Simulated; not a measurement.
Relaxed candidate structures of FeB4:

A. Cmmm (No. 65), oS10; a = 3.754 Å, b = 6.200 Å, c = 2.831 Å, α = 90.00°, β = 90.00°, γ = 90.00°; B 4j (0.500, 0.358, 0.500); B 4e (0.250, 0.250, 0.000); Fe 2c (0.000, 0.500, 0.500)

B. Pnnm (No. 58), oP10; a = 4.465 Å, b = 5.261 Å, c = 2.989 Å, α = β = γ = 90.00°; Fe 2d (0.500, 0.000, 0.000); B 4g (0.338, 0.373, 0.000); B 4g (0.250, 0.688, 0.000)

Put the candidates in order of energy per atom, lowest first, for PBEsol (plane waves to 420 eV, PAW, scalar-relativistic).

B (reference, the lowest among the structures calculated here), A (+0.36 eV/atom)

Each run could gain symmetry but not lose that of its start, so entries can be saddle points. From databases, or of a type measured for this composition: Pnnm, oP10; the others are generated cells (placed on structure types, drawn at random, substituted or restacked) that were not matched to a known phase here. Static energies at zero pressure. The runs use different k-meshes, so differences are rounded accordingly. A was run with spin polarisation and ended with a small moment (0.09 μB per primitive cell). B lost its starting moments and was finished without spin polarisation. Another magnetic state may lie lower.
